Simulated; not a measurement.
Data:

NaF (zinc blende, F-43m), a = b = c = 5.064 Å, α = β = γ = 90.00°; the cell used has 2 atoms.

This is the r²SCAN-relaxed structure.

Q: All from r²SCAN in a plane-wave PAW code, unless another level is named. Predict the Bader charges.

A: Na +0.89, F -0.89 e.

The start of the workflow was typed in or built on a structure type; neither database checked (COD, Materials Project) lists it. It is not the phase usual at ambient conditions (space group No. 225). The cell was relaxed with r²SCAN under the symmetry of its start; its stability against distortions is not shown here.

Potentials: the later of the program's two PAW sets.
